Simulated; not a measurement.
Q: NbRu (L1₀ or tetragonal B2, space group No. 123) is relaxed with plane-wave PAW PBE. What lattice parameters of the conventional cell result?

A: a = 3.058 Å, c = 3.418 Å.

Space group P4/mmm (L1₀ or tetragonal B2). The workflow started from an entry of the Crystallography Open Database (COD), which files this formula under 2 space groups. Its standing as an ambient phase is unchecked. The PBE relaxation kept the symmetry of its start; its stability against distortions is not shown here. No spin polarisation was allowed. Axis ratios of metals converge slowly with the k-mesh, so a and c are less sure than the volume.

Potentials: the later of the program's two PAW sets.
